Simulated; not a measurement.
Starting cell, Na$_{2}$Se (anti-fluorite):

```xyz
3
Lattice="0.0000 3.3221 3.3221 3.3221 0.0000 3.3221 3.3221 3.3221 0.0000" Properties=species:S:1:pos:R:3 pbc="T T T"
Na     1.6611     1.6611     1.6611
Na     4.9832     4.9832     4.9832
Se     0.0000     0.0000     0.0000
```

The atoms are displaced by Q × the pattern below (from a DFPT mode at Γ, largest move 1; Q in Å), at fixed cell. It is one choice among 3 degenerate patterns.

| atom | x | y | z |
|---|---|---|---|
| Na1 | 0.000 | 0.000 | 1.000 |
| Na2 | 0.000 | 0.000 | -1.000 |

Atoms not listed stay in place.

All values below come from LDA (plane waves to 420 eV, PAW, scalar-relativistic). k mesh 9×9×9 (Γ-centred), Fermi-Dirac smearing 0.05 eV. The energy includes the smearing's −TS. Stress and pressure are positive under compression. Na2Se was relaxed with its symmetry unable to fall. ΔE is measured from the undisplaced structure.

| Q (Å) | ΔE (meV/cell) | −dE/dQ from forces (eV/Å) | P (GPa) |
|---|---|---|---|
| -0.180 | 94.7 | 1.076 | 0.42 |
| -0.150 | 65.3 | 0.885 | 0.29 |
| -0.120 | 41.6 | 0.700 | 0.19 |
| -0.090 | 23.3 | 0.520 | 0.11 |
| -0.060 | 10.3 | 0.345 | 0.05 |
| -0.030 | 2.6 | 0.172 | 0.01 |
| 0.000 | 0.0 | 0.000 | 0.00 |
| 0.030 | 2.6 | -0.172 | 0.01 |
| 0.060 | 10.3 | -0.345 | 0.05 |
| 0.090 | 23.3 | -0.520 | 0.11 |
| 0.120 | 41.6 | -0.700 | 0.19 |
| 0.150 | 65.3 | -0.885 | 0.29 |
| 0.180 | 94.7 | -1.076 | 0.42 |

What the scan shows:

| Item | Value |
|---|---|
| Energy at Q = 0.180 Å | 94.7 meV/cell |
| Space group of the distorted cell | Immm (No. 71), lowered from Fm-3m |
| Symmetry of the curve | even: the same for both signs |
| Shape of the curve | a single well with its minimum at or next to zero displacement |
| Harmonic wavenumber from the curvature (finite differences) | 184 cm⁻¹ |
| Wavenumber by perturbation theory (DFPT, on another k mesh) | 184 cm⁻¹ |

(For displaced atoms, the force is minus the slope of the energy, and its curvature is a force constant, which sets phonon frequencies.)
